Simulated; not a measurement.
## AcP in the CrB-type structure

The computed numbers are results of PBE, scalar-relativistic (no spin polarisation) in a plane-wave PAW code at 600 eV, 8×8×8 k-mesh, Gaussian smearing of 0.05 eV. The datasets are the program's generated set soft_2.

```xyz
4
Lattice="2.0715 -5.9998 0.0000 2.0715 5.9998 0.0000 0.0000 0.0000 4.7129" Properties=species:S:1:pos:R:3 pbc="T T T"
Ac    2.0715   -4.5001    1.1782
Ac    2.0715    4.5001    3.5347
P     2.0715   -1.4620    1.1782
P     2.0715    1.4620    3.5347
```

This is a trial structure made by placing the elements on a prototype's sites, so it needn't be the stable form.

The geometry was relaxed with PBE and stays fixed; the gap of the first row includes a band path, the others are on their meshes. A negative pressure means that the level wants a smaller cell.

```csv
level,k-mesh,gap (eV),P (GPa),f electrons (Löwdin),rough cost (core-min)
PBE,8×8×8,metal,0.1,0.48,–
```

(1) One more run on this cell gave a gap of zero (metallic), a pressure of -2.5 GPa. Which level was it?
A. PBEsol (8×8×8)
B. r²SCAN (8×8×8)
C. LDA (8×8×8)

(2) One more run on this cell gave a gap of zero (metallic), a pressure of -3.7 GPa. Which level was it?
A. PBEsol (8×8×8)
B. r²SCAN (8×8×8)
C. LDA (8×8×8)

Answers:

(1) A.

(2) C.

The levels offered and not asked for:
| level | k-mesh | gap (eV) | P (GPa) | f electrons (Löwdin) | rough cost (core-min) |
| --- | --- | --- | --- | --- | --- |
| r²SCAN | 8×8×8 | 0.05 | 0.6 | 0.49 | 1.6 |

**Why the levels differ.**

The pressures rise from LDA over PBEsol to PBE. The gradient terms favour an uneven density and so weaken the binding; PBEsol's are smaller than PBE's, and LDA has none.

No row holds spin–orbit coupling, which matters for elements this heavy.

Gaps under 0.15 eV aren't resolved from a metal at this smearing.

A gap on the mesh alone may close between its points.

Pressures are a third of the stress tensor's trace; costs are rough, on shared cores (Arm Neoverse V1).
